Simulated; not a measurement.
A starting guess for SnSe:

```
CELL_PARAMETERS angstrom
      0.00000     2.87856     2.87856
      2.87856     0.00000     2.87856
      2.87856     2.87856     0.00000
ATOMIC_POSITIONS crystal
  Se 0.00000 0.00000 0.00000
  Sn 0.50000 0.50000 0.50000
```

What pressure does r²SCAN (plane waves, PAW) find here?

9.2 GPa.

Cell and atoms are relaxed under the start's symmetry. What changes?

The volume grows by 14.1 % and the energy changes by -87 meV/atom; space group Fm-3m. Structure at the end of this first relaxation, on a coarse k-mesh:
```
CELL_PARAMETERS angstrom
      0.00000     3.00828     3.00828
      3.00828     0.00000     3.00828
      3.00828     3.00828     0.00000
ATOMIC_POSITIONS crystal
  Se 0.00000 0.00000 0.00000
  Sn 0.50000 0.50000 0.50000
```

A made-up cell: these elements were put on the sites of a structure type; the Crystallography Open Database files this formula in space group No. 225, but the cells were not matched. It is not the phase usual at ambient conditions (space group No. 62). Symmetry was held in the r²SCAN relaxation; its stability against distortions is not shown here. Scalar-relativistic: spin–orbit coupling is off unless named, which matters more the heavier the elements.

Potentials: the later of the program's two PAW sets.
